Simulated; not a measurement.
The relaxed structure here is a generated cell of MgB2: the first start was made by a random draw of sites in a space group, and the end was not matched to a known phase here, so it may be hypothetical. Known forms of MgB2 include space group No. 191.

One stationary structure of MgB2. Space group R-3m (No. 166). Calculation: PBE (plane waves to 420 eV, PAW, scalar-relativistic).

```cif
data_B2Mg
_chemical_formula_sum 'B2 Mg1'
_space_group_name_H-M_alt 'P 1'
_space_group_IT_number 1
_cell_length_a 3.33631
_cell_length_b 3.33631
_cell_length_c 3.33631
_cell_angle_alpha 69.739
_cell_angle_beta 69.739
_cell_angle_gamma 69.739
loop_
_space_group_symop_operation_xyz
  'x, y, z'
loop_
_atom_site_label
_atom_site_type_symbol
_atom_site_fract_x
_atom_site_fract_y
_atom_site_fract_z
_atom_site_occupancy
B1 B 0.88727 0.88727 0.88727 1
B2 B 0.11273 0.11273 0.11273 1
Mg1 Mg 0.50000 0.50000 0.50000 1
```

* **Volume per atom**: 10.53 Å³
* **Band gap**: zero (metallic)
* **Density of states at the Fermi level**: about 0.057 states/eV/atom (0.05 eV Fermi–Dirac broadening, 15×15×15 k-mesh)
* **Shortest distances**: B–B 1.70 Å; B–Mg 2.24 Å; Mg–Mg 3.34 Å
* **k-mesh**: 15×15×15

Band energies at high-symmetry points (eV from the Fermi level; labels of this space group; no spin-orbit coupling), from −5 eV up to 5.0 eV:

| point | energies |
|---|---|
| Γ | -0.67 0.36 0.36 0.63 0.63 1.82 |
| T | -2.74 -2.74 0.35 2.41 2.41 |
| H2 | -4.87 -4.30 2.49 2.73 |
| H0 | -4.87 -4.30 2.49 2.73 |
| L | -1.34 -0.43 1.78 1.86 |
| S0 | -1.95 1.85 1.97 |
| S2 | -1.95 1.85 1.97 |
| F | -4.31 -2.24 -0.18 1.82 |

No spin polarisation in the result.

The run could not lose the symmetry of its start: the end is stationary, and may be a saddle point rather than a minimum.
